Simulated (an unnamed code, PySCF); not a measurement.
Name substances whose values fall in all of these windows: dipole moment 1.9 to 2.6 D (B3LYP/def2-TZVPD, PySCF); atomisation energy 650 to 910 kcal/mol (CCSD(T)/CBS(cc-pVQZ,cc-pV5Z) + [CCSDT(Q) - CCSD(T)]/cc-pVDZ + core + X2C, the unnamed code); highest occupied level -9.6 to -6 eV (PBE/def2-TZVPD, PySCF).

Several could match; the one computed here: 

```json
[
 {"substance": "C2H4F2 (SMILES CC(F)F)", "dipole moment": "2.19 D", "atomisation energy": "739.9 kcal/mol", "highest occupied level": "-7.91 eV", "conditions": "gas phase, geometry PBE0-D3(BJ)/def2-SVP; electronic, to ground-state atoms. No spin-orbit coupling"}
]
```

Stability and synthesis are not judged here.
